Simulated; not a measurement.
Here is the system:

YPt3:
```cif
data_Pt3Y
_chemical_formula_sum 'Pt3 Y1'
_space_group_name_H-M_alt 'P 1'
_space_group_IT_number 1
_cell_length_a 5.05451
_cell_length_b 5.05451
_cell_length_c 5.05451
_cell_angle_alpha 132.797
_cell_angle_beta 132.797
_cell_angle_gamma 68.973
loop_
_space_group_symop_operation_xyz
  'x, y, z'
loop_
_atom_site_label
_atom_site_type_symbol
_atom_site_fract_x
_atom_site_fract_y
_atom_site_fract_z
_atom_site_occupancy
Pt1 Pt 0.50000 0.50000 0.00000 1
Pt2 Pt 0.75000 0.25000 0.50000 1
Pt3 Pt 0.25000 0.75000 0.50000 1
Y1 Y 0.00000 0.00000 0.00000 1
```

This is the PBEsol-relaxed structure.

Q: All from plane-wave PAW PBEsol, unless another level is named. Give the bulk modulus (Birch–Murnaghan fit).

A: 185 GPa.

Q: Next, the highest zone-centre frequency?

A: 190 cm⁻¹.

Space group I4/mmm. A made-up cell: these elements were put on the sites of a structure type; neither database checked (COD, Materials Project) lists it. COD files the formula under space group No. 221. Its standing as an ambient phase is unchecked. Symmetry was held in the PBEsol relaxation; whether a distortion lowers the energy is not shown. No spin polarisation was allowed. As this level gives no gap, phonon frequencies hold no LO–TO term and depend on the k-mesh and smearing (Fermi–Dirac, 0.1 eV here). Spin–orbit coupling is left out wherever it is not named.

Potentials: the earlier of the program's two PAW sets. The files were generated under PBE; for other functionals the program regenerates the frozen cores, and for LDA and PBEsol the local potential too.
